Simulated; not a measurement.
## Relaxing AcP (NiAs-type structure)

Method: PBEsol, scalar-relativistic; no spin polarisation; PAW, 600 eV, Γ-centred 8×8×4 mesh, 0.05 eV Gaussian smearing; PAW files: the program's generated set soft_2.

The structure was built from a prototype; whether the compound forms in it isn't claimed.

Starting cell:

```xyz
4
Lattice="4.7852 0.0000 0.0000 -2.3926 4.1441 0.0000 0.0000 0.0000 6.6694" Properties=species:S:1:pos:R:3 pbc="T T T"
Ac    0.0000    0.0000    0.0000
Ac    0.0000    0.0000    3.3347
P     0.0000    2.7627    1.6674
P     2.3926    1.3814    5.0021
```

The first steps of the search for zero pressure:

```
run   level  k-mesh                                   kind  V (Å³/atom)  P (GPa)  gap on the mesh (eV)
  1  PBEsol   4×4×4                             fixed cell        33.06     -4.0                 metal
  2  PBEsol   4×4×4  shape and atoms relaxed, volume fixed        33.06     -4.2                  0.14
```

(1) At which volume does PBEsol reach zero pressure?

Answer:

(1) About 30.6 Å³/atom, about 7 % under the start.

The steps that followed:

```
run   level  k-mesh                                   kind  V (Å³/atom)  P (GPa)  E − E(final) (meV/atom)  gap on the mesh (eV)
  3  PBEsol   4×4×4  shape and atoms relaxed, volume fixed        32.15     -2.7                        –                  0.10
  4  PBEsol   4×4×4  shape and atoms relaxed, volume fixed        30.71      0.0                        –                  0.05
  5  PBEsol   8×8×4  shape and atoms relaxed, volume fixed        30.71     -0.2                      0.0                 metal
  6  PBEsol   8×8×4  shape and atoms relaxed, volume fixed        30.59      0.1                      0.0                 metal
```

The final structure (symmetry read at 0.01 Å). The structure is hexagonal, space group P6_3/mmc (No. 194). Conventional cell: a = 4.313 Å, b = 4.313 Å, c = 7.594 Å, α = 90.00°, β = 90.00°, γ = 120.00°. Around Ac (site symmetry -3m) lie 6 P at 3.13 Å. Around P (site symmetry -6m2) lie 6 Ac at 3.13 Å. (Shells end 15 % past the nearest neighbour.)

- At the final geometry the gap, band path included, is zero (metallic).
- The equation of state gives B0 = 62 GPa.
- Against the elements' standard states, run alike and uncorrected, the formation energy is -1.25 eV/atom.
- The runs in the table took roughly 7 core-minutes.

**What lies behind the numbers.**

Formal charges Ac³⁺, P³⁻ balance and leave closed shells on every ion, yet the run finds no gap: the anions' valence bands overlap the cations' empty bands. Semilocal functionals make gaps too small, by up to about 1 eV in such compounds, so the real crystal may have a narrow gap or be a semimetal.

No spin–orbit coupling, a notable omission for heavy elements.
